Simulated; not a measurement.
Scan of one atom of the cell for Na2Se (anti-fluorite)

Relaxed Na₂Se (anti-fluorite):

```xyz
3
Lattice="0.0000 3.3913 3.3913 3.3913 0.0000 3.3913 3.3913 3.3913 0.0000" Properties=species:S:1:pos:R:3 pbc="T T T"
Na     1.6957     1.6957     1.6957
Na     5.0870     5.0870     5.0870
Se     0.0000     0.0000     0.0000
```

In each cell atom 2 (Na, nearest neighbour Se at 2.937 Å; its periodic images, 4.8 Å or more away, move with it) moves by s·(0.000, 0.000, 1.000) (along Cartesian z), the rest being held.

Level of theory: r2SCAN (plane waves to 500 eV, PAW, scalar-relativistic). k mesh 7×7×7 (Γ-centred), Fermi-Dirac smearing 0.05 eV. E stands for the smeared free energy. Compression counts positive. F∥ is the force on the atom along that direction. Na2Se was relaxed with its symmetry unable to fall. ΔE is measured from the undisplaced structure.

```csv
s (Å),ΔE (meV/cell),F∥ (eV/Å),P (GPa)
-0.590,364,1.240,1.69
-0.472,232,0.989,1.11
-0.354,130,0.739,0.63
-0.236,58,0.491,0.29
-0.118,14,0.245,0.07
0.000,0,0.000,0.00
0.118,14,-0.245,0.07
0.236,58,-0.491,0.29
0.354,130,-0.739,0.63
0.472,232,-0.989,1.11
0.590,364,-1.240,1.69
```

What the scan shows:

| Property | Value |
|---|---|
| Energy at s = 0.590 Å | 364 meV/cell |
| Force along the line at s = -0.590 Å | 1.24 eV/Å |
| Symmetry of the curve | even: the same for both signs |
| Shape of the curve | a single well with its minimum at or next to zero displacement |
| Force constant k = d²E/ds² at s = 0 (finite differences) | 2.07 eV/Å² |
| Harmonic estimate at the end of the scan | ½ks² = 360 meV/cell against the computed 364 meV/cell, so the well is close to harmonic there |

(A displaced cell: forces are minus the slopes of the energy, force constants its curvatures, and phonons follow from these.)
